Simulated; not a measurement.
# AuCu3-type PaSi3

The computed numbers are results of PBEsol, scalar-relativistic (collinear spin) in a plane-wave PAW code at 420 eV, Γ-centred 8×8×8 mesh, 0.05 eV Gaussian smearing; PAW files: the program's generated set soft_2.

```
Pa Si
1.0
     4.07581    0.00000    0.00000
     0.00000    4.07581    0.00000
     0.00000    0.00000    4.07581
Pa Si
1 3
Direct
  0.00000 0.00000 0.00000
  0.00000 0.50000 0.50000
  0.50000 0.50000 0.00000
  0.50000 0.00000 0.50000
```

The structure was built from a prototype; whether the compound forms in it isn't claimed.

Magnetic state: non-magnetic, site spin moments none.

The cell above was scaled in volume, its shape and atoms being fixed by the lattice's symmetry. Energies are counted from the cell above.

The cell is relaxed to zero pressure at this level.

```json
{"V (Å³/atom)": "16.25", "ΔE (meV/atom)": "?", "P (GPa)": "?"}
{"V (Å³/atom)": "16.59", "ΔE (meV/atom)": "2.8", "P (GPa)": "2.7"}
{"V (Å³/atom)": "16.93", "ΔE (meV/atom)": "0.0", "P (GPa)": "-0.1"}
{"V (Å³/atom)": "17.27", "ΔE (meV/atom)": "2.9", "P (GPa)": "-2.6"}
{"V (Å³/atom)": "17.60", "ΔE (meV/atom)": "10.9", "P (GPa)": "-4.9"}
```

Fill in the withheld row.

ΔE (meV/atom): 11.8, P (GPa): 5.8.

What do the points give for the equilibrium volume, the bulk modulus and its pressure derivative (third-order Birch–Murnaghan)?

V0 = 16.92 Å³/atom, B0 = 134 GPa, B0′ = 4.2.

B0·V0 = 134.0 GPa × 16.92 Å³ = 14.15 eV/atom sets the scale: near the minimum ΔE ≈ ½ B0 V0 x², with x = V/V0 − 1, and a pressure of 1.3 GPa squeezes the volume by about 1 %. At the ends of the curve: x = −3.9 % predicts 11.0 meV/atom and the run gives 11.8; x = +4.1 % predicts 11.7 meV/atom and the run gives 10.9. The lopsidedness is anharmonic: atoms resist being pushed together more than being pulled apart.

Scalar-relativistic only: spin–orbit splittings of the heavy atoms' levels are missing. The starting moments died out; a magnetic state reached from other starts isn't excluded. The run is a metal.

Timing: 5 of the runs behind this (inputs of 4 atoms) took 2.9 to 7.3 s of wall time each (median 3.1 s), on 4 threads of Arm Neoverse V2. Launch command: `dft run input.yaml --threads 4 --pin off --max-ram 4096MiB --backend cpu --events-out ev --progress --plain --runs-dir out`. The hosts were shared, so the times are rough. The program was a development build.
